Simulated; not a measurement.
A starting guess for Ag2O:

```xyz
6
Lattice="4.7306 0.0000 0.0000 0.0000 4.7306 0.0000 0.0000 0.0000 4.7306" Properties=species:S:1:pos:R:3 pbc="T T T"
Ag     3.5480     3.5480     3.5480
Ag     3.5480     1.1827     1.1827
Ag     1.1827     1.1827     3.5480
Ag     1.1827     3.5480     1.1827
O      0.0000     0.0000     0.0000
O      2.3653     2.3653     2.3653
```

### Question
What pressure does the unnamed program at the PBE level (PAW) find here?

### Answer
4.1 GPa.

### Question
Cell and atoms are relaxed under the start's symmetry. What changes?

### Answer
The volume grows by 5.3 % and the energy changes by -11 meV/atom; space group Pn-3m. Structure at the end of this first relaxation, on a coarse k-mesh:
```xyz
6
Lattice="4.8126 0.0000 0.0000 0.0000 4.8126 0.0000 0.0000 0.0000 4.8126" Properties=species:S:1:pos:R:3 pbc="T T T"
Ag     3.6094     3.6094     3.6094
Ag     3.6094     1.2031     1.2031
Ag     1.2031     1.2031     3.6094
Ag     1.2031     3.6094     1.2031
O      0.0000     0.0000     0.0000
O      2.4063     2.4063     2.4063
```

The cell was relaxed with PBE under the symmetry of its start. No spin polarisation was allowed.

Potentials: the later of the program's two PAW sets.
